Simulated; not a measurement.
The relaxed structure here is a generated cell of Au: the first start was made by placing the elements on the sites of a structure type, and the end was not matched to a known phase here, so it may be hypothetical. Known forms of Au include space group No. 225.

The end point of a relaxation of Au. Level of theory: PBE (plane waves to 420 eV, PAW, scalar-relativistic).

```
CELL_PARAMETERS angstrom
      0.00000     3.08086     3.08086
      3.08086     0.00000     3.08086
      3.08086     3.08086     0.00000
ATOMIC_POSITIONS crystal
  Au 0.75000 0.75000 0.75000
  Au 0.50000 0.50000 0.50000
```

**Question.** Find the space group and the Wyckoff positions (tolerance 0.01 Å).

**Answer.** Space group Fd-3m, origin choice 1 (No. 227); a = b = c = 6.162 Å, α = β = γ = 90.00°

```
atom  site  symmetry       x       y       z
----  ----  --------  ------  ------  ------
Au      8a      -43m  0.0000  0.0000  0.0000
```

This is the diamond type.

**Question.** Give the shortest distances between elements (the closest pairs, up to four, under 3.6 Å).

**Answer.** Au–Au 2.67 Å.

| Property | Result |
|---|---|
| Volume per atom | 29.24 Å³ |
| Band gap | zero (metallic) |
| Density of states at the Fermi level | about 0.36 states/eV/atom (0.05 eV Fermi–Dirac broadening, 13×13×13 k-mesh) |

No spin polarisation in the result.

The run could not lose the symmetry of its start, so the end can be a saddle point.

All atoms sit on sites fixed by symmetry, so only the cell could relax.
